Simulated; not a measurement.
LaS:
```
CELL_PARAMETERS angstrom
      0.00000     2.94101     2.94101
      2.94101     0.00000     2.94101
      2.94101     2.94101     0.00000
ATOMIC_POSITIONS crystal
  La 0.00000 0.00000 0.00000
  S  0.50000 0.50000 0.50000
```

Relaxed with PBE.

Q: Which orbitals make up the states near the Fermi level at the PBE level (PAW)?

A: Within 0.5 eV of the Fermi level: La 5d 66 %, La 4f 23 %, S 3p 5 %. Projections are on Löwdin-orthogonalised atomic valence shells; empty p or d shells of many metals are not among them.

Q: Tabulate the density of states.

A: States/eV per cell of 2 atoms, in 0.25 eV bins, energy from the Fermi level.

| E (eV) | total | La 4f | S 3p | La 5d |
|---|---|---|---|---|
| -7.85 | 0.00 | 0.00 | 0.00 | 0.00 |
| -7.60 | 0.00 | 0.00 | 0.00 | 0.00 |
| -7.35 | 0.00 | 0.00 | 0.00 | 0.00 |
| -7.10 | 0.00 | 0.00 | 0.00 | 0.00 |
| -6.85 | 0.00 | 0.00 | 0.00 | 0.00 |
| -6.60 | 0.00 | 0.00 | 0.00 | 0.00 |
| -6.35 | 0.00 | 0.00 | 0.00 | 0.00 |
| -6.10 | 0.00 | 0.00 | 0.00 | 0.00 |
| -5.85 | 0.00 | 0.00 | 0.00 | 0.00 |
| -5.60 | 0.31 | 0.00 | 0.18 | 0.07 |
| -5.35 | 1.07 | 0.01 | 0.66 | 0.23 |
| -5.10 | 2.00 | 0.02 | 1.29 | 0.40 |
| -4.85 | 2.03 | 0.03 | 1.36 | 0.36 |
| -4.60 | 3.26 | 0.04 | 2.26 | 0.80 |
| -4.35 | 3.53 | 0.05 | 2.53 | 0.80 |
| -4.10 | 3.55 | 0.07 | 2.63 | 0.67 |
| -3.85 | 4.92 | 0.11 | 3.76 | 0.75 |
| -3.60 | 2.69 | 0.13 | 2.13 | 0.31 |
| -3.35 | 0.64 | 0.05 | 0.54 | 0.03 |
| -3.10 | 0.00 | 0.00 | 0.00 | 0.00 |
| -2.85 | 0.00 | 0.00 | 0.00 | 0.00 |
| -2.60 | 0.00 | 0.00 | 0.00 | 0.00 |
| -2.35 | 0.00 | 0.00 | 0.00 | 0.00 |
| -2.10 | 0.00 | 0.00 | 0.00 | 0.00 |
| -1.85 | 0.01 | 0.00 | 0.00 | 0.01 |
| -1.60 | 0.17 | 0.00 | 0.01 | 0.16 |
| -1.35 | 0.30 | 0.01 | 0.02 | 0.26 |
| -1.10 | 0.42 | 0.03 | 0.03 | 0.35 |
| -0.85 | 0.54 | 0.05 | 0.03 | 0.44 |
| -0.60 | 0.67 | 0.08 | 0.04 | 0.52 |
| -0.35 | 0.83 | 0.12 | 0.05 | 0.62 |
| -0.10 | 1.12 | 0.21 | 0.06 | 0.78 |
| 0.15 | 1.29 | 0.33 | 0.07 | 0.82 |
| 0.40 | 1.37 | 0.42 | 0.06 | 0.80 |
| 0.65 | 1.57 | 0.59 | 0.05 | 0.81 |
| 0.90 | 1.85 | 0.91 | 0.04 | 0.77 |
| 1.15 | 3.08 | 1.97 | 0.04 | 0.91 |
| 1.40 | 9.26 | 7.61 | 0.03 | 1.21 |
| 1.65 | 18.73 | 17.51 | 0.06 | 0.83 |

Space group Fm-3m (rock salt). The first step of the workflow began from a Materials Project structure, measured or hypothetical; the Crystallography Open Database files this formula in space group No. 225, but the cells were not matched. Whether it is the stable phase at ambient conditions was not checked. The cell was relaxed with PBE under the symmetry of its start; its stability against distortions is not shown here. With an odd number of electrons in the cell and no spin polarisation, the count alone makes it a metal. Spin–orbit coupling is left out wherever it is not named.

Potentials: the later of the program's two PAW sets.
